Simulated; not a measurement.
KNbO₃ (cubic perovskite, space group No. 221), a = 4.0265 Å, b = 4.0265 Å, c = 4.0265 Å, α = 90.00°, β = 90.00°, γ = 90.00°.

Relaxed with PBE.

Problem. Which orbitals make up the states near the band edges in plane-wave PAW PBE?

Solution. Top 1 eV of the valence band: O 2p 97 %. Bottom 1 eV of the conduction band: Nb 4d 86 %, O 2p 12 %. Projections are on Löwdin-orthogonalised atomic valence shells; empty p or d shells of many metals are not among them.

Problem. Tabulate the density of states.

Solution. States/eV per cell of 5 atoms, in 0.25 eV bins, energy from the valence-band maximum.

```tsv
E (eV)	total	O 2p	Nb 4d	O 2s
-7.87	0.00	0.00	0.00	0.00
-7.62	0.00	0.00	0.00	0.00
-7.37	0.00	0.00	0.00	0.00
-7.12	0.00	0.00	0.00	0.00
-6.87	0.00	0.00	0.00	0.00
-6.62	0.00	0.00	0.00	0.00
-6.37	0.00	0.00	0.00	0.00
-6.12	0.00	0.00	0.00	0.00
-5.87	0.00	0.00	0.00	0.00
-5.62	0.00	0.00	0.00	0.00
-5.37	0.00	0.00	0.00	0.00
-5.12	2.19	1.33	0.80	0.01
-4.87	2.38	1.51	0.72	0.02
-4.62	2.00	1.34	0.49	0.03
-4.37	1.62	1.12	0.36	0.03
-4.12	2.52	1.71	0.63	0.03
-3.87	3.34	2.25	0.88	0.04
-3.62	3.51	2.41	0.87	0.04
-3.37	3.57	2.49	0.87	0.03
-3.12	3.97	2.83	0.93	0.03
-2.87	5.04	3.68	1.14	0.04
-2.62	5.23	3.92	1.10	0.03
-2.37	4.17	3.43	0.55	0.02
-2.12	2.31	1.93	0.27	0.02
-1.87	1.80	1.52	0.19	0.02
-1.62	3.32	2.94	0.18	0.03
-1.37	3.84	3.55	0.13	0.02
-1.12	6.93	6.50	0.20	0.03
-0.87	6.14	5.86	0.12	0.02
-0.62	3.12	3.04	0.02	0.00
-0.37	2.76	2.72	0.01	0.00
-0.12	2.23	2.21	0.00	0.00
0.13	0.00	0.00	0.00	0.00
0.38	0.00	0.00	0.00	0.00
0.63	0.00	0.00	0.00	0.00
0.88	0.00	0.00	0.00	0.00
1.13	0.00	0.00	0.00	0.00
1.38	0.00	0.00	0.00	0.00
1.63	0.20	0.01	0.19	0.00
1.88	0.79	0.06	0.72	0.00
2.13	0.78	0.10	0.67	0.00
2.38	0.98	0.16	0.80	0.00
2.63	1.11	0.22	0.87	0.00
2.88	1.22	0.27	0.91	0.00
3.13	1.51	0.37	1.08	0.00
3.38	1.76	0.47	1.22	0.00
3.63	2.10	0.59	1.41	0.00
3.88	3.04	0.91	1.99	0.00
4.13	4.12	1.28	2.62	0.00
4.38	2.39	0.74	1.45	0.00
4.63	1.83	0.58	1.06	0.00
4.88	1.53	0.50	0.85	0.00
5.13	0.67	0.22	0.37	0.00
5.38	0.47	0.01	0.33	0.09
5.63	0.72	0.04	0.49	0.13
5.88	0.74	0.06	0.50	0.13
6.13	0.90	0.09	0.59	0.16
6.38	1.06	0.12	0.68	0.18
```

Space group Pm-3m (cubic perovskite). This is a known high-temperature phase of the composition, computed here at zero pressure and temperature. Symmetry was held in the PBE relaxation. At this level the phase is dynamically unstable (imaginary phonons). The run is not spin-polarised. Spin–orbit coupling is left out wherever it is not named.

Potentials: the later of the program's two PAW sets.
